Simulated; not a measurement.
**Relaxation of ScZn**

Computed with DFT r2SCAN, scalar-relativistic, plane waves, PAW. (500 eV cutoff, 16×16×16 k-mesh, Gaussian smearing of 0.10 eV, no spin polarisation)

What was changed: uniaxial strain along a, with b, c and atoms relaxed: +2.0 %.

Command:

```bash
dft run input.yaml --threads 1 --pin off --max-ram 2560MiB --backend cpu --events-out ev --progress --plain --runs-dir out
```

Input:

```yaml
crystal:
  lattice:
    - [3.3977036106, 0.0, 0.0]
    - [0.0, 3.3144265613, 0.0]
    - [0.0, 0.0, 3.3144265613]
  atoms:
    - { symbol: Sc, position: [0.0, 0.0, 0.0] }
    - { symbol: Zn, position: [0.5, 0.5, 0.5] }
basis:
  ecutwfc: 500
kpoints:
  mp_grid: { grid: [16, 16, 16] }
hamiltonian:
  xc: r2scan
scf:
  occupations: { method: gaussian, width: 0.1 }
output:
  forces: true
  stress: true
  eigenvalues: true
relax:
  adjacent_minimum: "off"
  f_tol: 0.008
  max_steps: 40
  cell: { stress_tol: 0.015, fix: [a, angles] }
```

F is the free energy. Steps run on the plane waves of an earlier cell, but the last one, and at times one on the way, on a freshly chosen basis, so a repeated geometry can differ a little in energy. The held parts of the cell keep their stress, so P needn't end at zero.

Steps:

```
step F − F(1) (eV) largest force component (eV/Å) V (Å³/atom) P (GPa)
   1         0.0000                           0.000       18.663    -0.82
   2        -0.0002                           0.000       18.542    -0.30
   3        -0.0003                           0.000       18.586    -0.50
   4        -0.0002                           0.000       18.586    -0.50
```

Relaxed structure:

```
CELL_PARAMETERS angstrom
3.39770 0.00000 0.00000
0.00000 3.30761 0.00000
0.00000 0.00000 3.30761
ATOMIC_POSITIONS crystal
Sc 0.00000 0.00000 0.00000
Zn 0.50000 0.50000 0.50000
```

It takes space group P4/mmm (No. 123, tetragonal). Conventional cell: a = 3.308 Å, b = 3.308 Å, c = 3.398 Å, α = 90.00°, β = 90.00°, γ = 90.00°. Sc (site symmetry 4/mmm) has 8 Zn at 2.89 Å and 6 Sc at 3.31 to 3.40 Å as nearest neighbours. Zn (site symmetry 4/mmm) is surrounded by 8 Sc at 2.89 Å and 6 Zn at 3.31 to 3.40 Å.

The run converged. The run took 2.4 min on 1 thread of Arm Neoverse V1, with other jobs on the host, peak memory 0.63 GiB.